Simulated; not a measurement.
```yaml
crystal:
  lattice:
    - [0.0, 3.9812132359, 3.9812132359]
    - [3.9812132359, 0.0, 3.9812132359]
    - [3.9812132359, 3.9812132359, 0.0]
  atoms:
    - { symbol: Ac, position: [0.0, 0.0, 0.0] }
    - { symbol: P, position: [0.25, 0.25, 0.25] }
    - { symbol: P, position: [0.75, 0.75, 0.75] }
basis:
  ecutwfc: 600
  ecutrho_ratio: 5
kpoints:
  mp_grid: { grid: [4, 4, 4] }
hamiltonian:
  xc: pbesol
scf:
  occupations: { method: gaussian, width: 0.05 }
output:
  forces: true
  stress: true
  eigenvalues: true
```

Question: What does this input ask for?

Answer: It asks for a single-point calculation of AcP2 with PBEsol (scalar-relativistic), a cutoff of 600 eV (density cutoff 5 times that), a Γ-centred 4×4×4 mesh and Gaussian smearing of 0.05 eV, without spin polarisation. Forces, stress and eigenvalues are wanted.

Question: How large is the problem?

Answer: 31 valence electrons, 4279 plane waves at Γ, 48 symmetry operations and 8 irreducible k-points; it took 8 SCF iterations in all.

Launched as:
```sh
dft run input.yaml --threads 4 --pin off --max-ram 4096MiB --backend cpu --events-out ev --progress --plain --runs-dir out
```

Question: About how long does the run take on 4 threads of Intel(R) Xeon(R) Platinum 8259CL CPU @ 2.50GHz (Skylake/Cascade Lake) (shared host), and how much memory does it need?

Answer: About 2.5 s, with a peak of 0.72 GiB.

The start was a prototype's sites filled with these elements, not a measured cell.
